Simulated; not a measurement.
hypothetical MoSi₂ (space group Fddd)

```
MoSi2
1.0
    0.00000     4.02837     4.38105
    2.30369     0.00000     4.38105
    2.30369     4.02837     0.00000
Si Mo
4 2
Direct
  0.66339   0.33661   0.66339
  0.33661   0.66339   0.33661
  0.58661   0.91339   0.58661
  0.91339   0.58661   0.91339
  0.00000   0.00000   0.00000
  0.25000   0.25000   0.25000
```

The slice is a (0 1 -1) plane (indices of the conventional cell) through the point (0.250, 0.250, 0.250) (fractional), spanned by u = [1 -1 -1] and v = [100] in vectors of this cell: u (4.61 Å) and v (5.95 Å, at 90° to u). It covers one period; positions are fractions (u, v).

Computed with PBE (plane waves to 420 eV, PAW, scalar-relativistic). k mesh 13×13×13. Near the nuclei the fields are pseudised (PAW); where an atom keeps semicore shells as valence, they peak there. MoSi2 is run without spin polarisation. MoSi2 was placed on the given prototype; in this space group it isn't among the measured cells at hand, so it is a hypothetical phase, unless it forms under other conditions; the measured ambient cells at hand have space group No. 139. MoSi2 was relaxed with its symmetry unable to fall.

Three fields on this plane, each scaled to ten steps between its own extremes (0 low, 9 high; the total valence density on a logarithmic scale, the potential cut 8 eV below its top; x marks points blanked near nuclei; v = 0 in the bottom row):

Map A
```
|xxxx058765567850xxx|
|xxxx067642246860xxx|
|xxx047852xx257740xx|
|x00589852xx25787400|
|5678998642235677765|
|9999998765555555688|
|9987555677764212479|
|97400x01578741xx368|
|73xxxxxx058741xx368|
|50xxxxxxx2776322477|
|3xxxxxxxx0687645687|
|2xxxxxxxx0588666787|
|3xxxxxxxx0687645687|
|50xxxxxxx2776322477|
|73xxxxxx058741xx368|
|97400x01578741xx368|
|9987555677764212479|
|9999998765555555688|
|5678998642235677765|
|x00589852xx25787400|
|xxx047852xx257740xx|
|xxxx067642246860xxx|
|xxxx058765568850xxx|
|xxxxx4887667884xxxx|
```

Map B
```
|xxxx115777787522xxx|
|xxxx015777788631xxx|
|xxx002576xx888622xx|
|x10013676xx89985211|
|0001346778899998531|
|3222234689999998764|
|4210001368999987775|
|30001x11368998xx775|
|10xxxxxx136887xx765|
|11xxxxxxx1478777764|
|1xxxxxxxx1267877774|
|1xxxxxxxx1257888874|
|1xxxxxxxx1267877774|
|11xxxxxxx1478777764|
|10xxxxxx136887xx765|
|30001x11368998xx775|
|4210001368999987775|
|3222234689999998764|
|0001346778899998531|
|x10013676xx89985211|
|xxx002576xx888522xx|
|xxxx015777788631xxx|
|xxxx115777787522xxx|
|xxxxx1478888741xxxx|
```

Map C
```
|xxxx942233333349xxx|
|xxxx632223333347xxx|
|xxx731222xx333459xx|
|x85211122xx44444578|
|3210001233444443333|
|0000011233444443321|
|0001233334444443321|
|11368x86444444xx221|
|24xxxxxx743333xx221|
|38xxxxxxx6333333222|
|5xxxxxxxx8433333323|
|5xxxxxxxx8422333323|
|5xxxxxxxx8433333323|
|38xxxxxxx6333333222|
|24xxxxxx743333xx221|
|11368x86444444xx221|
|0001233334444443321|
|0000011233444443321|
|3210001233444443333|
|x85211122xx44444578|
|xxx731222xx333459xx|
|xxxx632223333347xxx|
|xxxx942233333349xxx|
|xxxxx4323333234xxxx|
```

Q: Assign the maps to these fields: electron localisation function (ELF); valence electron density; electrostatic potential energy of an electron, from the cell's mean.

A: A is the electrostatic potential energy of an electron, from the cell's mean; B is the electron localisation function (ELF); C is the valence electron density.
